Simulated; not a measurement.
The elements of this relaxed trial crystal are hidden behind letters.

```
lattice vectors (Å)
  -3.3973    3.4308    2.8693
   3.3973   -3.4308    2.8693
   3.3973    3.4308   -2.8693
fractional positions
X 0.2665 0.8894 0.1559
X 0.7335 0.1106 0.8441
X 0.2335 0.3894 0.6229
X 0.7665 0.6106 0.3771
Z 0.2500 0.7500 0.5000
Z 0.7500 0.2500 0.5000
```

The calculation used an electronic-structure code, DFT PBE, scalar-relativistic, plane waves, PAW. Plane waves to 420 eV, an 8×8×8 mesh through Γ for the 6-atom cell and 0.10 eV Gaussian smearing; no spin polarisation.

| Quantity | Value |
| --- | --- |
| Space group | Ibam (No. 72) |
| Conventional cell | a = 6.795 Å, b = 6.862 Å, c = 5.739 Å |
| Volume per atom | 22.29 Å³ |
| Density | 6.29 g/cm³ |
| Formation energy | −0.58 eV/atom |
| Gap on the 8×8×8 mesh of the 6-atom cell | 0 eV (a metal) |

Energies are uncorrected and count from the elements' standard states at the same level.

Question: X is a p-block element of period 5 and Z is a p-block element of period 2. Which elements are they?

Answer: X = Sn, Z = O, so the formula is Sn2O. Density times volume gives a mean mass of 6.29 × 22.29/1.6605 = 84.4 u per atom, and this set has 84.5 u. Among the elements that the hints allow, noble gases aside, only these give it. Around Sn lie 2 O at 2.28 Å, 7 Sn at 3.24–3.54 Å and 2 O at 3.52 Å; O is surrounded by 4 Sn at 2.28 Å.

A structure relaxed within its symmetry needn't be a true minimum. Another cell of the same search, in P-1, lies 126 meV/atom lower, so this cell isn't the stable form at this level.

Cost: 3 of the runs behind this (PBE cell relaxation; inputs of 6 to 12 atoms) needed 60 s to 12 min of wall time each, on one thread of Intel Xeon 6975P-C (Granite Rapids). Launch command: `dft run input.yaml --threads 1 --pin off --max-ram 2560MiB --backend cpu --events-out ev --progress --plain --runs-dir out`. The hosts were shared with other jobs. The program was a development build.
